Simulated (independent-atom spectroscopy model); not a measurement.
Simulated characterisation of NClO

Density 1.899 g/cm³ (from a DFT-relaxed cell); formula mass 65.5 g/mol; mass fractions N 21.4 %, Cl 54.2 %, O 24.4 %.

**Photoelectron survey.** Simulated survey. Each area is atoms × Dirac-Hartree-Slater cross section × dipole angular factor (unpolarised light) × TPP-2M mean free path, with flat transmission and tabulated elemental binding energies, so there are no chemical shifts. The TPP-2M gap parameter is set to 0, which shortens the paths if the solid is an insulator. Listed are full shells bound by more than 14 eV, with kinetic energy above 150 eV and area above 1 % of the strongest (a doublet is listed only if both partners pass the cuts on binding and kinetic energy, and then whole if its stronger partner passes 1 %); Auger lines and the 2s levels of N, O and F are left out, and shallow levels are bands in real solids.

Conditions: photon energy 1486.7 eV, 54.7° between source and analyser.

| binding energy (eV) | assignment | relative intensity |
| --- | --- | --- |
| 18.0 | Cl 3s | 8.8 |
| 200.0 | Cl 2p3/2 | 65.0 |
| 202.0 | Cl 2p1/2 | 33.3 |
| 270.0 | Cl 2s | 70.8 |
| 401.6 | N 1s | 68.1 |
| 532.0 | O 1s | 100.0 |

**Electron mean free paths.** Computed with TPP-2M (inelastic) and free-atom Dirac partial waves (elastic, transport); the effective attenuation length for overlayers is L = λ(1 − 0.738 ω) with albedo ω = λ/(λ + λ_tr). The TPP-2M gap parameter is set to 0, which shortens the paths if the solid is an insulator. Both formulas are extrapolated above 2 keV.

TPP-2M valence count per formula unit: 18; free-electron plasmon energy 20.8 eV.

```
energy (eV)  inelastic λ (nm)  elastic (nm)  transport (nm)  albedo  attenuation length (nm)
        100             0.591         0.549            1.01   0.370                    0.430
        200             0.818         0.835            2.16   0.274                    0.652
        500              1.49          1.44            7.22   0.171                     1.30
       1010              2.53          2.30            20.3   0.111                     2.32
       1200              2.90          2.61            26.6   0.098                     2.69
       3000              6.09          5.25             115   0.050                     5.87
       5000              9.35          8.01             272   0.033                     9.12
       9350              15.9          13.8             802   0.019                     15.7
```

**Electron-excited X-ray lines.** Calculated thin-foil intensities (RBEB ionisation, xraylib yields and rates) for an ideal detector. Only a fixed set of main lines is modelled (Kα, Kβ; from Sc Lℓ, Lη, Lα, Lβ1-4,6,15, Lγ1-3; from Gd Mα and Mβ, which are rough), and Siegbahn partners within 80 eV are merged at their weighted mean. Lines under 0.5 % are left out.

Conditions: 100 keV beam, spectrum up to 10 keV.

| energy (keV) | assignment | relative intensity |
| --- | --- | --- |
| 0.392 | N Kα1,2 | 49.3 |
| 0.525 | O Kα1,2 | 56.6 |
| 2.622 | Cl Kα1,2 | 100.0 |
| 2.816 | Cl Kβ1,3 | 8.1 |

**X-ray fluorescence.** Simulated primary fluorescence of a thick homogeneous sample (Sherman equation, xraylib cascade cross sections); no secondary enhancement or detector response. Only a fixed set of main lines is modelled (Kα, Kβ; from Sc Lℓ, Lη, Lα, Lβ1-4,6,15, Lγ1-3; from Gd Mα and Mβ, which are rough), and Siegbahn partners within 80 eV are merged at their weighted mean. Lines under 1 keV or 0.3 % are left out.

Conditions: 20.216 keV photons, incidence 45°, take-off 45° from the surface.

```csv
energy (keV),assignment,relative intensity,depth (μm)
2.622,"Cl Kα1,2",100.0,15
2.816,"Cl Kβ1,3",9.8,18
```

The depth is the 1/e sampling depth of each line in this geometry.
